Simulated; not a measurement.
According to PBE in a plane-wave PAW code, HfS3 in the monoclinic phase (P2_1/m; Hf on 2e, S on 2e, S on 2e, S on 2e) relaxes to a = 5.154 Å, b = 3.619 Å, c = 9.896 Å, β = 95.4°. Its formation energy from the elements is -1.19 eV/atom, with no fitted shifts.

The Kohn–Sham gap is 1.12 eV (indirect).

The workflow started from a Materials Project entry (that database holds measured and hypothetical structures alike); the Crystallography Open Database copy checked does not list it. Whether it is the stable phase at ambient conditions was not checked. The cell was relaxed with PBE under the symmetry of its start; whether a distortion lowers the energy is not shown. No spin polarisation was allowed. A crystal of weakly bound layers computed without a dispersion correction: the cell and the soft elastic constants depend strongly on that. The references are the lowest solids computed at this level, not always the standard phases. Spin–orbit coupling is left out wherever it is not named.

Potentials: the earlier of the program's two PAW sets.
